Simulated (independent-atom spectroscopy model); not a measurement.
Model calculation of the angle-resolved photoelectron peak ratio of a uniform film on a substrate, with effective attenuation lengths from TPP-2M inelastic mean free paths (nominal band gaps) corrected for elastic scattering by the single-scattering albedo, Dirac-Hartree-Slater cross sections, magic-angle geometry in the dipole approximation. Angles are from the surface normal. Film GaAs (5.15 g/cm³) on Si (2.33 g/cm³), photon energy 5414.7 eV, peaks As 2p3/2 (film) and Si 1s (substrate).

Attenuation lengths: 6.32 nm for the film peak in the film, 5.61 nm for the substrate peak in the film and 6.42 nm in the substrate.

Q: The model is R = R∞·[1 − exp(−d/(L_f cos θ))]/exp(−d/(L_s cos θ)), with L_f and L_s the lengths of the film and substrate peaks in the film, and R∞ = 0.4694 the ratio of the two bulk signals. How thick is the film?

```
emission angle (°)  film/substrate ratio
                 0                0.0366
                10                0.0372
                20                0.0390
                30                0.0425
                40                0.0484
                45                0.0527
                50                0.0584
                55                0.0660
```

A: d = 0.47 nm. At normal emission 1 − exp(−d/L_f) = 0.0716 and exp(−d/L_s) = 0.920, which gives R ≈ 0.0366.
